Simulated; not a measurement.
SrF₂ (fluorite), relaxed and computed with several functionals (plane waves, PAW). Much of their spread follows the volume that each gives.

| functional | V (Å³/atom) | B₀ by P(V) fit (GPa) |
|---|---|---|
| LDA | 15.13 | 85.3 |
| PBE | 16.75 | 64.6 |
| HSE06 | 16.35 | ? |
| PBEsol | 15.91 | 72.9 |
| r²SCAN | 16.18 | 74.3 |

Fit a straight line to ln B₀ against ln V and predict the withheld value.

Least squares on the 4 shown rows: ln B₀ = -2.61 × ln V + (11.536), with a scatter of 2 %. For HSE06 this gives 69.6. The run itself gave 69.5, within the scatter.

All cells were relaxed under the symmetry of their starts (and spin orders); stability against distortions was not tested throughout. Scalar-relativistic: spin–orbit coupling is off unless named, which matters more the heavier the elements.

Potentials: the later of the program's two PAW sets.

The program is a plane-wave DFT code.
